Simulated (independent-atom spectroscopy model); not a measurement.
Calculated for a thin film: kinematic factor at the mean atomic weight, Rutherford cross section in the laboratory frame with L'Ecuyer screening, area = atoms × cross section. Energy loss, isotope splitting and nuclear resonances are left out, resolution is ideal, and atoms about as light as the ion give no peak. Conditions: 0.3 MeV ¹H ions, scattering angle 170°.

Problem. Which composition gives this spectrum?

```
energy (keV)  relative intensity
       207.0                 2.5
       280.3                73.3
       292.5               100.0
```

In this model the signal per atom, relative to the largest, is 0.00625 for the peak at 207.0, 0.183 for the peak at 280.3, 1.00 for the peak at 292.5.

A. GdCo₄B₄
B. GdCo₁₂B₆
C. GdCo₃B₂
D. Gd₃Co₁₁B₄

Solution. A. Assignments: 207.0 B, 280.3 Co, 292.5 Gd. Intensity over signal per atom gives B 2.5/0.00625 ≈ 400, Co 73.3/0.183 ≈ 400, Gd 100.0/1.00 ≈ 100, in the ratio 4 : 4 : 1.
